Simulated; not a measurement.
HfSi2 (C49 type, space group Cmcm)

```
HfSi2
1.0
    1.82509    -7.17553     0.00000
    1.82509     7.17553     0.00000
    0.00000     0.00000     3.63517
Si Hf
4 2
Direct
  0.94477   0.05523   0.75000
  0.05523   0.94477   0.25000
  0.24986   0.75014   0.75000
  0.75014   0.24986   0.25000
  0.60475   0.39525   0.75000
  0.39525   0.60475   0.25000
```

The slice is a (130) plane (indices of the conventional cell) through the point (0.395, 0.605, 0.250) (fractional), spanned by u = [001] and v = [210] in vectors of this cell: u (3.64 Å) and v (9.03 Å, at 90° to u). It covers one period; positions are fractions (u, v).

The numbers are results of PBEsol (plane waves to 420 eV, PAW, scalar-relativistic), not measurements. k mesh 13×13×13. Near the nuclei the fields are pseudised (PAW); where an atom keeps semicore shells as valence, they peak there. HfSi2 is run without spin polarisation. HfSi2 was relaxed with its symmetry unable to fall. Relaxed HfSi2 has the space group of a phase filed in the COD or a table of measured cells, and wasn't matched to it further. Spin-orbit coupling is left out, though Hf is heavy. The PAW data are the program's earlier set.

Q: Predict the map of the electron localisation function (ELF) on the slice.

A: 
```
v \ u  0.00  0.10  0.20  0.30  0.40  0.50  0.60  0.70  0.80  0.90
-----  ----  ----  ----  ----  ----  ----  ----  ----  ----  ----
0.88   0.18  0.17  0.20  0.33  0.46  0.50  0.46  0.33  0.20  0.17
0.75   0.47  0.56  0.66  0.55  0.34  0.25  0.34  0.55  0.66  0.56
0.62   0.59  0.69  0.77  0.61  0.34  0.24  0.34  0.61  0.77  0.69
0.50   0.36  0.32  0.22  0.14  0.15  0.18  0.15  0.14  0.22  0.32
0.38      x  0.55  0.75  0.68  0.39  0.25  0.39  0.68  0.75  0.55
0.25   0.41  0.55  0.70  0.66  0.55  0.49  0.55  0.66  0.70  0.55
0.12   0.15  0.14  0.22  0.50  0.68  0.72  0.68  0.50  0.22  0.14
0.00      x     x  0.64  0.14  0.17  0.31  0.17  0.14  0.64     x
```

Values: electron localisation function (ELF). Points within 0.5 Å of a nucleus are blanked (x), as the pseudised field means little there.
